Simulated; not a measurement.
KH, CsCl type, relaxed with r2SCAN, was run in a PAW code under altered settings. All numbers are computed, without spin polarisation but where a row says otherwise.

```yaml
crystal:
  lattice:
    - [3.36441, 0.00000, 0.00000]
    - [0.00000, 3.36441, 0.00000]
    - [0.00000, 0.00000, 3.36441]
  atoms:
    - { symbol: K, position: [0.00000, 0.00000, 0.00000] }
    - { symbol: H, position: [0.50000, 0.50000, 0.50000] }
```

The base run's other keys:
```yaml
kpoints:
  mp_grid: { grid: [6, 6, 6] }
hamiltonian:
  xc: pbesol
scf:
  occupations: { method: fixed }
  n_extra_bands: 4
```

It takes 6 iterations with 739 plane waves at 420 eV and 20 k points, and leaves a mean stress of -0.41 GPa. The gap over this mesh is 2.017 eV.

Outcomes, with energy and stress as changes against the base:
```
                                 setting            outcome  ΔF (meV/atom)  Δ mean stress (GPa)  gap on the mesh (eV)  iterations
                      basis.ecutwfc: 300  converged, warned          +15.6                +0.04                 2.014           6
         kpoints.mp_grid.grid: [8, 8, 1]  converged, warned           -208                +3.71                 3.795           6
    scf.convergence.dr2_threshold: 1e-12          converged            0.0                 0.00                 2.017           8
         kpoints.mp_grid.grid: [0, 4, 4]            refused              –                    –                     –           –
                    scf.n_extra_bands: 1          converged            0.0                 0.00                 2.017           6
                      basis.ecutwfc: 160  converged, warned          +1940                +0.68                 2.017           6
                          accuracy: high          converged            0.0                 0.00                 2.017           7
                     scf.mixing.ndim: 30          converged            0.0                 0.00                 2.017           6
         kpoints.mp_grid.grid: [3, 3, 3]          converged          -10.7                +0.04                 4.227           6
                        basis.xc_grid: 3          converged            0.0                 0.00                 2.017           6
scf.occupations: methfessel_paxton 0.001          converged            0.0                 0.00                 2.017           5
                  basis.ecutrho_ratio: 8          converged            0.0                 0.00                 2.017           6
                    hamiltonian.xc: hse6            refused              –                    –                     –           –
                    hamiltonian.xc: pw91            refused              –                    –                     –           –
```
A dash marks a value that wasn't obtained or can't be compared. Stress is positive in compression. Its mean hides that meshes of lower symmetry stress the axes unequally.

- basis.ecutwfc: 300. 461 plane waves in place of 739. The free energy moves by +15.6 meV an atom, the mean stress by +0.04 GPa and the gap on the mesh by -0.003 eV (to 2.014). The basis is too small: these are errors of the cutoff. Warned: cutoff below recommended.
- kpoints.mp_grid.grid: [8, 8, 1]. The free energy moves by -208 meV an atom, the mean stress by +3.71 GPa and the gap on the mesh by +1.778 eV (to 3.795). The mesh breaks the crystal's symmetry, so the stress, and any force that symmetry no longer fixes, lose it too. The gap changes mostly because other points are sampled; a mesh that misses a band edge overestimates it. The mesh is too coarse. Warned: symmetry narrowed by mesh.
- kpoints.mp_grid.grid: [0, 4, 4]. The program doesn't start. Error: invalid value for `kpoints.mp_grid.grid`: each dimension must be in 1..=255
- basis.ecutwfc: 160. 179 plane waves in place of 739. The free energy moves by +1940 meV an atom, the mean stress by +0.68 GPa and the gap on the mesh by 0.000 eV (to 2.017). The basis is too small: these are errors of the cutoff. Warned: cutoff below recommended.
- kpoints.mp_grid.grid: [3, 3, 3]. The free energy moves by -10.7 meV an atom, the mean stress by +0.04 GPa and the gap on the mesh by +2.210 eV (to 4.227). The gap changes mostly because other points are sampled; a mesh that misses a band edge overestimates it. The mesh is too coarse.
- hamiltonian.xc: hse6. The input is refused before any iteration. Error: YAML parse error: line 12 column 7: hamiltonian.xc: unknown variant `hse6`, expected one of […]
- hamiltonian.xc: pw91. It is rejected at once. Error: YAML parse error: line 12 column 7: hamiltonian.xc: unknown variant `pw91`, expected one of […]

Within 1 meV an atom, 0.1 GPa and 0.005 eV of the base stay: scf.convergence.dr2_threshold: 1e-12; scf.n_extra_bands: 1; accuracy: high; scf.mixing.ndim: 30; basis.xc_grid: 3; scf.occupations: methfessel_paxton 0.001; basis.ecutrho_ratio: 8.

Cost: 12 of the runs behind this (inputs of 2 atoms) took 0.94 to 1.4 s of wall time each (median 1.2 s), on 4 threads (processor not recorded). Of these: PBEsol single point, 1.3 s. Launch command: `dft run input.yaml --threads 4 --pin off --max-ram 3686MiB --backend cpu --events-out ev --progress --plain --runs-dir out`. The program was a development build.
